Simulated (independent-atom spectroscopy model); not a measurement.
Electron backscattering and penetration of Bi₂TeSe₂

Material: Bi₂TeSe₂, density 7.938 g/cm³ (from a cell in the Crystallography Open Database). Monte Carlo simulation with 6000 electron tracks, free-atom Dirac elastic cross sections and the Joy-Luo stopping power; no straggling, secondaries or channelling.

Beam tilt 45° from the normal.

```
beam (keV)  backscatter coefficient  mean exit energy / beam energy  depth holding 99 % of tracks (nm)  median deposition depth (nm)  radius holding 90 % of exits (nm)
         2                     0.49                            0.73                                 43                            10                                 22
         5                     0.51                            0.76                                150                            38                                 78
        10                     0.52                            0.78                                400                           110                                230
```

Run: 0.48 s of CPU time on 1 thread of Intel(R) Xeon(R) Processor @ 2.60GHz (shared host), peak memory 0.87 GiB.
